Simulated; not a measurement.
Consider the following.

SiB2Mo2:
```xyz
5
Lattice="1.5274 -5.5281 0.0000 1.5274 5.5281 0.0000 0.0000 0.0000 3.1347" Properties=species:S:1:pos:R:3 pbc="T T T"
Si     0.0000     0.0000     0.0000
Mo     1.5274     1.5103     1.5673
Mo     1.5274    -1.5103     1.5673
B      1.5274     3.2473     0.0000
B      1.5274    -3.2473     0.0000
```

This is the r²SCAN-relaxed structure.

Q: All from the unnamed program at the r²SCAN level (PAW), unless another level is named. Estimate the electronic character.

A: metallic (no gap).

Q: What about the formation energy from the elements (no fitted shifts)?

A: -0.34 eV/atom.

Q: Predict the density of states at the Fermi level.

A: 0.23 states/eV per atom (mean over ±0.08 eV).

Space group Cmmm. The start of the workflow was typed in or built on a structure type; neither database checked (COD, Materials Project) lists it. Its standing as an ambient phase is unchecked. The r²SCAN relaxation kept the symmetry of its start; its stability against distortions is not shown here. The run is not spin-polarised. The references are the lowest solids computed at this level, not always the standard phases. Scalar-relativistic: spin–orbit coupling is off unless named, which matters more the heavier the elements.

Potentials: the earlier of the program's two PAW sets. The files were generated under PBE; for other functionals the program regenerates the frozen cores, and for LDA and PBEsol the local potential too.
